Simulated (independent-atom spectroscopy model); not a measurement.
Simulated primary fluorescence of a thick homogeneous sample (Sherman equation, xraylib cascade cross sections); no secondary enhancement or detector response. Only a fixed set of main lines is modelled (Kα, Kβ; from Sc Lℓ, Lη, Lα, Lβ1-4,6,15, Lγ1-3; from Gd Mα and Mβ, which are rough), and Siegbahn partners within 80 eV are merged at their weighted mean. Lines under 1 keV or 0.3 % are left out. Conditions: 12 keV photons, incidence 45°, take-off 45° from the surface.

Question: Every element of the compound shows at least one peak. Which elements are present, and in what ratio?

```
energy (keV)  relative intensity
       2.195                23.1
       2.281                14.8
       2.905                0.46
       3.286                15.8
       3.335                 3.2
       3.487                 7.8
       3.559                 3.2
       3.606                 1.6
       3.714                 2.2
       3.768               100.0
       3.922                 1.0
       4.029                62.5
       4.101                35.0
       4.160                0.75
       4.173                0.95
       4.302                16.8
       4.572                 8.3
       4.829                 6.8
```

Answer: In₂Hg₅Te₈. Assignments: 2.195 Hg Mα1,2, 2.281 Hg Mβ, 2.905 In Lℓ, 3.286 In Lα1,2, 3.335 Te Lℓ, 3.487 In Lβ1, 3.559 In Lβ3,4, 3.606 Te Lη, 3.714 In Lβ2,15, 3.768 Te Lα1,2, 3.922 In Lγ1, 4.029 Te Lβ1, 4.101 Te Lβ3,4, 4.160 In Lγ2,3, 4.173 Te Lβ6, 4.302 Te Lβ2,15, 4.572 Te Lγ1, 4.829 Te Lγ2,3. In a thick sample the intensity ratios also depend on absorption in the matrix, so the composition follows only by matching a full calculation.
